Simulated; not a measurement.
ZrO2:
```
ZrO2
1.0
    5.55246     0.00000     0.00000
    0.00000     9.98534     0.00000
    0.00000     0.00000     5.77861
Zr O
8 16
Cartesian
  0.82236   1.29576   5.24053
  3.59859   3.69691   0.53809
  1.95387   8.68958   2.35122
  4.73010   6.28844   3.42740
  4.73010   8.68958   0.53809
  1.95387   6.28844   5.24053
  3.59859   1.29576   3.42740
  0.82236   3.69691   2.35122
  4.60856   0.14679   4.88128
  1.83233   4.84589   0.89734
  3.72013   9.83856   1.99197
  0.94390   5.13946   3.78664
  0.94390   9.83856   0.89734
  3.72013   5.13946   4.88128
  1.83233   0.14679   3.78664
  4.60856   4.84589   1.99197
  2.64251   2.31601   5.06254
  5.41874   2.67667   0.71608
  0.13373   7.66934   2.17323
  2.90996   7.30868   3.60539
  2.90996   7.66934   0.71608
  0.13373   7.30868   5.06254
  5.41874   2.31601   3.60539
  2.64251   2.67667   2.17323
```

This is the r²SCAN-relaxed structure.

### Question
All from r²SCAN (plane waves, PAW), unless another level is named. Predict the hole effective mass with spin–orbit coupling.

### Answer
1.7, 1.7, 1.8 mₑ (principal values).

### Question
What about the weight of the valence-edge state by species (Voronoi cells)?

### Answer
O 98 %.

### Question
Predict the valence-band maximum.

### Answer
at Γ.

Space group Pbca. A made-up cell: these elements were put on the sites of a structure type; the Crystallography Open Database copy checked does not list it. It is not the phase usual at ambient conditions (space group No. 14). The cell was relaxed with r²SCAN under the symmetry of its start; whether a distortion lowers the energy is not shown. No spin polarisation was allowed. Scalar-relativistic: spin–orbit coupling is off unless named, which matters more the heavier the elements.

Potentials: the later of the program's two PAW sets.

Edges and masses are those of Kohn–Sham bands, whose gap is no quasiparticle gap.
